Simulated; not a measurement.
Harmonic vibrational thermodynamics of Si in space group Ia-3 (No. 206; Si on 16c) at fixed volume, the unnamed program at the PBEsol level (PAW). The rows extrapolate the 0 K crystal and know nothing of melting or changes of phase.

| T (K) | F_vib (meV/atom) | S (J/K per mol of atoms) | C_V (J/K per mol of atoms) |
|---|---|---|---|
| 50 | 55.3 | 1.5 | 3.7 |
| 100 | ? | ? | 9.0 |
| 200 | 42.8 | 14.7 | 16.9 |
| 300 | 23.6 | 22.3 | 20.6 |
| 400 | ? | ? | 22.3 |
| 600 | -72.1 | 37.8 | 23.7 |
| 800 | ? | ? | 24.2 |
| 1000 | -256.6 | 50.2 | 24.5 |

Question: Complete the blanks.

Answer: 
- 800, F_vib (meV/atom): -158.0
- 800, S (J/K per mol of atoms): 44.7
- 100, S (J/K per mol of atoms): 5.7
- 100, F_vib (meV/atom): 53.5
- 400, F_vib (meV/atom): -2.9
- 400, S (J/K per mol of atoms): 28.5

The workflow started from an entry of the Crystallography Open Database (COD), which files this formula under 3 space groups. It is not the phase usual at ambient conditions (space group No. 227). Symmetry was held in the PBEsol relaxation; its stability against distortions is not shown here.

Potentials: the earlier of the program's two PAW sets. The files were generated under PBE; for other functionals the program regenerates the frozen cores, and for LDA and PBEsol the local potential too.
